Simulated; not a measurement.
Relaxed SnSb (rock salt):

```
SnSb
1.0
    0.00000     3.01957     3.01957
    3.01957     0.00000     3.01957
    3.01957     3.01957     0.00000
Sn Sb
1 1
Direct
  0.50000   0.50000   0.50000
  0.00000   0.00000   0.00000
```

The atoms are displaced by Q × the pattern below (from a DFPT mode at Γ, largest move 1; Q in Å), at fixed cell. It is one choice among 3 degenerate patterns.

| atom | x | y | z |
|---|---|---|---|
| Sn1 | 0.000 | 0.000 | -1.000 |
| Sb2 | 0.000 | 0.000 | 0.975 |

Calculation: LDA (plane waves to 420 eV, PAW, scalar-relativistic). k mesh 13×13×13 (Γ-centred), Fermi-Dirac smearing 0.05 eV. The energy includes the smearing's −TS. Stress and pressure are positive under compression. With partly filled bands, energies and forces of such displacements shift with the k mesh and the smearing. SnSb was relaxed with its symmetry unable to fall. Spin-orbit coupling is left out, though Sb is heavy. ΔE is measured from the undisplaced structure.

Problem. What ΔE (meV/cell) and P (GPa) does the calculation give at Q (Å) = -0.187, -0.047, 0.140, 0.187, 0.233?

Solution. 
```csv
Q (Å),ΔE (meV/cell),P (GPa)
-0.187,200,2.9
-0.047,7,0.2
0.140,90,1.5
0.187,200,2.9
0.233,388,4.8
```

(For displaced atoms, the force is minus the slope of the energy, and its curvature is a force constant, which sets phonon frequencies.)
